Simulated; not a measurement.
CmFeSi in the BaPtSb-type structure

The computed numbers are results of LDA, scalar-relativistic (collinear spin) in a plane-wave PAW code at 420 eV, Γ-centred 10×10×8 mesh, 0.05 eV Gaussian smearing; PAW files: the program's generated set soft_2.

```xyz
3
Lattice="3.9809 0.0000 0.0000 -1.9904 3.4475 0.0000 0.0000 0.0000 3.7589" Properties=species:S:1:pos:R:3 pbc="T T T"
Cm    0.0000    0.0000    0.0000
Fe    1.9904    1.1492    1.8795
Si    0.0000    2.2984    1.8795
```

The start was a prototype's sites filled with these elements, not a measured cell.

Magnetic state: ferrimagnetic, site spin moments Cm 6.48; Fe -0.91 μB.

At this volume the pressure is -2.2 GPa, so the search was stopped short, and this level's equilibrium lies at a smaller volume.

Path: Γ–M–K–Γ–A–L–H–A | L–M | H–K, with Γ = (0.000, 0.000, 0.000), M = (0.500, 0.000, 0.000), K = (0.333, 0.333, 0.000), A = (0.000, 0.000, 0.500), L = (0.500, 0.000, 0.500), H = (0.333, 0.333, 0.500) in reciprocal vectors of the calculation's cell.

Levels between -6 and 6 eV from the Fermi level at the path's named points:
| point | spin | below E_F (eV) | above E_F (eV) |
| --- | --- | --- | --- |
| Γ | up | -3.08 -3.08 -2.81 -2.42 -2.42 -2.32 -2.24 -1.96 -1.84 -1.84 -0.27 -0.27 | 0.82 0.82 1.30 1.55 4.39 4.39 4.66 |
| Γ | down | -3.05 -3.05 -2.77 -1.42 -1.42 | 0.13 0.16 0.58 0.58 1.46 1.46 1.49 1.49 1.57 1.93 2.83 4.87 5.41 5.41 |
| M | up | -5.12 -2.59 -2.54 -2.38 -2.34 -2.26 -2.13 -2.03 -1.97 -1.46 -1.10 -0.98 -0.58 | 1.08 1.24 1.42 4.71 4.82 4.91 5.87 |
| M | down | -4.91 -2.17 -2.12 -2.01 -1.65 -1.56 -0.19 | 0.74 0.86 1.14 1.24 1.39 1.41 1.64 1.66 2.48 5.39 5.87 5.90 |
| K | up | -4.35 -3.57 -2.59 -2.38 -2.32 -2.27 -2.12 -2.08 -2.05 -1.94 -0.83 -0.80 -0.26 | 0.23 1.49 2.47 3.38 3.49 3.64 |
| K | down | -4.04 -3.24 -2.51 -1.91 -1.81 -1.13 -0.68 | 0.71 0.94 1.16 1.27 1.30 1.45 1.61 2.26 2.78 4.20 4.32 4.45 |
| A | up | -5.17 -3.25 -3.25 -2.35 -2.35 -2.03 -2.03 -2.01 -2.01 -1.96 -1.39 -1.39 | 0.39 2.48 2.48 3.12 3.12 4.05 4.05 5.04 |
| A | down | -4.80 -3.29 -3.29 -1.76 -1.76 -0.89 | 0.60 0.60 0.72 1.30 1.50 1.50 1.57 2.90 2.90 3.54 3.54 4.28 4.28 5.96 |
| L | up | -3.56 -3.46 -2.45 -2.27 -2.21 -2.16 -2.05 -2.03 -1.86 -1.82 -0.67 -0.51 -0.43 | 0.13 0.24 0.54 5.15 5.73 5.94 |
| L | down | -3.38 -3.13 -2.12 -1.30 -1.27 -1.24 -0.77 -0.10 | 0.51 1.20 1.24 1.35 1.42 1.55 1.57 1.65 |
| H | up | -4.49 -2.64 -2.50 -2.20 -2.20 -2.09 -2.07 -2.07 -2.07 -1.07 -0.98 -0.82 -0.25 | 0.14 0.32 0.40 4.61 |
| H | down | -4.38 -2.45 -1.96 -1.60 -1.07 -0.84 -0.65 -0.22 | 0.78 1.15 1.22 1.22 1.49 1.50 1.52 1.61 5.11 |

By these bands, is it a metal or an insulator, and if it has a gap, where are the band edges on this path?

A metal: bands cross the Fermi level.

It took roughly 3 core-minutes on a shared host.

Without a U the 5f levels of Cm lie too near the Fermi level, so their share of the states there, and what hangs on it, is overstated. These numbers lack spin–orbit coupling. The run wasn't fully tested for a lower electronic state. Site moments are of spin, integrated over atomic spheres. The antiparallel order was set by the start and isn't a prediction.
